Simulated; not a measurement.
Given:

CdSnN2:
Space group R-3m, hexagonal axes (No. 166); a = b = 3.2505 Å, c = 16.5768 Å, α = β = 90.00°, γ = 120.00°

```tsv
atom	site	symmetry	x	y	z
Cd	3a	-3m	0.0000	0.0000	0.0000
Sn	3b	-3m	0.0000	0.0000	0.5000
N	6c	3m	0.0000	0.0000	0.2388
```
(The calculation used a cell of 4 atoms; values per cell refer to that cell.)

This is the PBEsol-relaxed structure.

Q: All from plane-wave PAW PBEsol, unless another level is named. Predict the electronic character.

A: no gap, with almost no states at the Fermi level (zero-gap or semimetallic).

Q: And the formation energy from the elements (no fitted shifts)?

A: 270 meV/atom.

Q: Give the gap with spin–orbit coupling.

A: none (metallic).

The start of the workflow was typed in or built on a structure type; neither database checked (COD, Materials Project) lists it. Its standing as an ambient phase is unchecked. Symmetry was held in the PBEsol relaxation; whether a distortion lowers the energy is not shown. Its formation energy is positive at this level, so the cell may be metastable or incomplete. The references are the lowest solids computed at this level, not always the standard phases (solids in place of the gases). Scalar-relativistic: spin–orbit coupling is off unless named, which matters more the heavier the elements.

Potentials: the later of the program's two PAW sets.
